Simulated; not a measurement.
With the unnamed program at the PBE level (PAW), TaRu in the CsCl type structure (Pm-3m) relaxes to a = 3.173 Å. Its formation energy from the elements is -0.27 eV/atom, with no fitted shifts.

Electronic character: metallic (no gap). Gap from PBE with spin–orbit coupling: none (metallic).

The bulk modulus is 250 GPa. The relaxed-ion elastic constants in GPa are C11 = 152, C12 = 301, C44 = 81.5. The highest mode at Γ lies at 138 cm^-1. Bader charges are Ta +1.09, Ru -1.09 e.

The first step of the workflow began from a Materials Project structure, measured or hypothetical; the Crystallography Open Database files this formula in space group No. 221, but the cells were not matched. Its standing as an ambient phase is unchecked. The PBE relaxation kept the symmetry of its start. At this level the phase is mechanically unstable. No spin polarisation was allowed. As this level gives no gap, shear constants depend on the k-mesh and smearing (Fermi–Dirac, 0.1 eV here). As this level gives no gap, phonon frequencies hold no LO–TO term and depend on the k-mesh and smearing (Fermi–Dirac, 0.1 eV here). On the denser mesh and wider smearing of the elastic run this cell carries a stress of 0.4 GPa. The references are the lowest solids computed at this level, not always the standard phases. Spin–orbit coupling is left out wherever it is not named.

Potentials: the later of the program's two PAW sets.
